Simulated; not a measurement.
## WC-type CmB

Computed with an electronic-structure code (plane waves, PAW, 500 eV cutoff): r²SCAN, scalar-relativistic, collinear spin, 10×10×12 k-mesh, Gaussian smearing of 0.05 eV. The datasets are the program's generated set soft_2.

```xyz
2
Lattice="3.7869 0.0000 0.0000 -1.8935 3.2796 0.0000 0.0000 0.0000 3.0318" Properties=species:S:1:pos:R:3 pbc="T T T"
Cm    0.0000    0.0000    0.0000
B     1.8935    1.0932    1.5159
```

The start was a prototype's sites filled with these elements, not a measured cell.

Magnetic state: ferromagnetic, site spin moments Cm 6.44; B -0.40 μB.

The run above is the reference. The same cell was run again with other input settings; several of them aren't fit for production, so the rows show the settings' effect and aren't properties of the material.

```tsv
keys changed	outcome	ΔE (meV/atom)	P (GPa)	gap on the mesh (eV)	cell moment (μB)	largest force component (eV/Å)	SCF iterations	rough core-seconds	new warnings
none (reference)	converged	0.0	0.0	metal	6.37	0.000	–	–	–
scf.occupations.width: 0.05 → null; scf.occupations.method: "gaussian" → "tetrahedron_uncorrected"; scf.mixing.algorithm: "msr1"; scf.mixing.beta: 0.7; scf.mixing.ndim: 2; accuracy: "medium"	converged	16.2	0.1	metal	6.45	0.000	18	50	band table not solved further
scf.mixing.preconditioner: "local_kerker"; hamiltonian.hubbard: {"sites": [{"species": "Cm", "l": "f", "u_eff": 2.0}], "double_counting": "fll"}	converged	–	2.4	metal	6.72	0.000	13	40	filled band counts differ across k points
scf.mixing.preconditioner: "none"; scf.initial_density.chi_scale: 0.1	converged	0.0	0.0	metal	6.37	0.000	16	50	–
accuracy: "high"	converged	0.0	0.0	metal	6.37	0.000	20	60	–
```

These changes also left energy (to 0.1 meV/atom), pressure, gap, moment and forces as in the reference: basis.xc_grid: 3; scf.mixing.algorithm: "msr1"; scf.mixing.beta: 0.3; crystal.symmetry: {"detect": false}.

ΔE is the energy with the smearing extrapolated to zero. It is left out where the change alters the Hamiltonian or the spin treatment. The varied runs start from atomic densities (corrected by the program's trained start where that serves), with the default search for lower states unless a row changes it, while the reference went on from a saved state, so a magnet may end in another state whatever the setting.

(1) What happens with these changes: hamiltonian.hubbard: {"sites": [{"species": "Cm", "l": "f", "u_eff": 2.0}], "double_counting": "fll"}; scf.initial_density.chi_scale: 0.1?

Answer:

(1) outcome converged, P (GPa) 2.4, gap on the mesh (eV) metal, cell moment (μB) 6.72, largest force component (eV/Å) 0.000, SCF iterations 14, rough core-seconds 40, new warnings filled band counts differ across k points.

3 further runs (cut off, refused for memory, with changed atoms or starts, or in doubt) are left out.

Of the reference: Without a U the 5f levels of Cm lie too near the Fermi level, so their share of the states there, and what hangs on it, is overstated. These numbers lack spin–orbit coupling. The run wasn't fully tested for a lower electronic state. Site moments are of spin, integrated over atomic spheres.

Hardware used for the timed runs behind this: 2 threads of Arm Neoverse V1. The hosts were shared with other jobs. The program was a development build.
